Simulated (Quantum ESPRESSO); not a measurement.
# Quadrupole interaction in KSrCO₃F (changed cell)

```yaml
crystal:
  lattice:
    - [5.26112, 0.00000, 0.00000]
    - [-2.63056, 4.55626, 0.00000]
    - [0.00000, 0.00000, 4.86172]
  atoms:
    - { symbol: K, position: [0.66667, 0.33333, 0.00000] }
    - { symbol: Sr, position: [0.33333, 0.66667, 0.50000] }
    - { symbol: C, position: [0.00000, 0.00000, 0.50000] }
    - { symbol: O, position: [0.85762, 0.71525, 0.50000] }
    - { symbol: O, position: [0.85762, 0.14238, 0.50000] }
    - { symbol: O, position: [0.28475, 0.14238, 0.50000] }
    - { symbol: F, position: [0.33333, 0.66667, 0.00000] }
```
The cell was made here from a computed Materials Project entry: strained by +2 % along the unique axis and by -1 % across it, atoms relaxed (PBE without dispersion, pw.x of a modified build of Quantum ESPRESSO, symmetry kept). The parent is KSrCO3F in P-6m2; whether this form has been observed was not checked. Stability against distortions was not tested.

Convention: |Vzz| is the largest principal value, η_Q = (Vxx − Vyy)/Vzz, |C_Q| = |eQVzz/h|. Cores are frozen. Against all-electron runs on small test molecules, this scheme's |Vzz| missed by +10 % on K, +9 % on C, −2 to +6 % on O. Sr had no test against all-electron runs. Where η passes 0.9 the sign of Vzz means little. Static lattice: thermal averaging is not included.

Quadrupole moments taken as inputs (sizes, barn, from the tables of PySCF and pymatgen): ³⁹K 0.0585, ⁸⁷Sr 0.305, ¹⁷O 0.0256.

Q: What do the calculations give at each independent site (field gradients by a PBE PAW density (pw.x of Quantum ESPRESSO, JTH datasets) with the all-electron reconstruction of Petrilli and co-workers, 22.5 Ha, k-mesh 5×5×5 through Γ)?

A: 
```
site               site symmetry  Vzz (a.u.)   η_Q  ∣C_Q∣ (MHz)
-----------------  -------------  ----------  ----  -----------
K (atom 1)                  -6m2      -0.164  0.00   2.26 (³⁹K)
Sr (atom 2)                 -6m2       0.055  0.00  3.95 (⁸⁷Sr)
C (atom 3)                  -6m2       0.378  0.00            –
O (atoms 4, 5, 6)            mm2       1.133  0.97   6.81 (¹⁷O)
F (atom 7)                  -6m2  under 0.02     –            –
```
